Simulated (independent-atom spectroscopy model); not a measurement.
# X-ray reflectivity of WSe₂ / SiO₂

Calculated: specular X-ray reflectivity by Parratt recursion with Névot-Croce roughness and Henke factors; no beam divergence or background; θ is the grazing angle of incidence, not 2θ. Photon energy 8047.8 eV; layers from the top.

| layer | density (g/cm³) | thickness (nm) | roughness of its top (nm) |
| --- | --- | --- | --- |
| WSe₂ | 8.47 | 52.3 | 0.88 |
| SiO₂ | 2.2 | substrate | 0.77 |

| θ (°) | log₁₀ R |
| --- | --- |
| 0.07 | -0.01 |
| 0.09 | -0.01 |
| 0.11 | -0.02 |
| 0.13 | -0.02 |
| 0.15 | -0.02 |
| 0.17 | -0.03 |
| 0.19 | -0.03 |
| 0.21 | -0.04 |
| 0.23 | -0.04 |
| 0.25 | -0.05 |
| 0.27 | -0.06 |
| 0.29 | -0.07 |
| 0.31 | -0.08 |
| 0.33 | -0.10 |
| 0.35 | -0.14 |
| 0.37 | -0.24 |
| 0.39 | -0.51 |
| 0.41 | -0.89 |
| 0.43 | -0.85 |
| 0.45 | -1.34 |
| 0.47 | -1.17 |
| 0.49 | -1.36 |
| 0.51 | -1.79 |
| 0.53 | -1.43 |
| 0.55 | -1.73 |
| 0.57 | -2.18 |
| 0.59 | -1.72 |
| 0.61 | -1.89 |
| 0.63 | -2.59 |
| 0.65 | -2.09 |
| 0.67 | -2.01 |
| 0.69 | -2.57 |
| 0.71 | -2.68 |
| 0.73 | -2.24 |
| 0.75 | -2.41 |
| 0.77 | -3.22 |
| 0.79 | -2.71 |
| 0.81 | -2.48 |
| 0.83 | -2.84 |
| 0.85 | -3.58 |
| 0.87 | -2.84 |
| 0.89 | -2.74 |
| 0.91 | -3.24 |
| 0.93 | -3.73 |
| 0.95 | -3.03 |
| 0.97 | -3.01 |
| 0.99 | -3.62 |
| 1.01 | -3.88 |
| 1.03 | -3.24 |
| 1.05 | -3.27 |
| 1.07 | -3.96 |
| 1.09 | -4.08 |
| 1.11 | -3.46 |
| 1.13 | -3.52 |
| 1.15 | -4.25 |
| 1.17 | -4.31 |
| 1.19 | -3.70 |
| 1.21 | -3.76 |
| 1.23 | -4.50 |
| 1.25 | -4.58 |

The reflectivity stays below one half from 0.39° on. Away from its ends the grid shows 12 minima deeper than 0.02 in log₁₀ R, and log₁₀ R is -4.6 at 1.25°.
